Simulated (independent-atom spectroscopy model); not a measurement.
Lu₃Mg₂MnS₈: microprobe k-ratios

Material: Lu₃Mg₂MnS₈, density 4.623 g/cm³ (from a DFT-relaxed cell). Simulated microprobe data: single-scattering Monte Carlo (8000 tracks, Dirac elastic cross sections, Joy-Luo stopping), k-ratios against notional pure-element standards, absorption on the way out, no fluorescence or Coster-Kronig feeding. H to Be give no line.

Beam 20 keV at normal incidence, take-off angle 52.5°.

| line | mass share (%) | k-ratio | k / mass fraction | escaping fraction | mean depth (nm) |
| --- | --- | --- | --- | --- | --- |
| Lu Lα | 59.3 | 0.510 | 0.86 | 0.96 | 450 |
| Mg Kα | 5.5 | 0.0431 | 0.78 | 0.55 | 630 |
| Mn Kα | 6.2 | 0.0611 | 0.98 | 0.92 | 510 |
| S Kα | 29.0 | 0.202 | 0.70 | 0.55 | 600 |

Run: 0.82 s of CPU time on 1 thread of Intel(R) Xeon(R) Processor @ 2.60GHz (shared host), peak memory 0.87 GiB. The time includes the standards where they had not yet been cached.
